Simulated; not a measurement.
# Li: stiffness from a series of strains

```
CELL_PARAMETERS angstrom
3.11100 0.00000 0.00000
-1.55550 2.69421 0.00000
0.00000 0.00000 5.09300
ATOMIC_POSITIONS crystal
Li 0.33333 0.66667 0.25000
Li 0.66667 0.33333 0.75000
```

Atom numbers follow the list: Li1, Li2.

Structure: COD 9011003, as refined from experiment and not relaxed.

Computed with DFT, PBEsol, all-electron LAPW, scalar-relativistic.

Settings: a Γ-centred 15×15×8 k mesh, Fermi–Dirac smearing of 0.08 eV, basis error target 0.5 meV/atom, no spin polarisation.

The strain is applied along the Cartesian axes of the cell as listed (the other components stay zero). Fractional coordinates are held (clamped ions).

σ is the change of stress from the unstrained cell, whose pressure is -0.67 GPa (positive in compression); in σ tension is positive, so slopes are stress–strain coefficients at that pressure. In a metal the k mesh adds noise.

Only quantities that a quadratic follows smoothly over the whole series are listed; rougher ones are left out.

```csv
εxx = εyy,σzz (GPa),σxx (GPa)
-0.0300,-0.31,-0.99
-0.0200,-0.20,-0.63
-0.0100,-0.10,-0.30
0.0000,0.00,0.00
0.0100,0.10,0.28
0.0300,0.29,0.76
```

**Question.** Fit the series and read off the stiffness at zero strain.

**Answer.** Least-squares fits y = p0 + p1 x + p2 x² to the rows give σzz (GPa): p1 = 9.97, p2 = -12; σxx (GPa): p1 = 29.1, p2 = -130. So C13 + C23 = 10 GPa and C11 + C12 = 29 GPa, for these axes.

**Question.** One run, at εxx = εyy = 0.0200, is withheld. Predict its row.

**Answer.** The fits give 0.20, 0.53; the run gave 0.19, 0.53.

Cost: 7 timed runs behind this (inputs of 2 atoms) needed 3.2 to 3.7 s of wall time each (median 3.2 s), on one thread of Arm Neoverse V1 or Arm Neoverse V2. Launch command: `dft run input.yaml --threads 1 --pin off --max-ram 3072MiB --backend cpu --events-out ev --progress --plain --runs-dir out`. The hosts were shared, and the program was a development build.
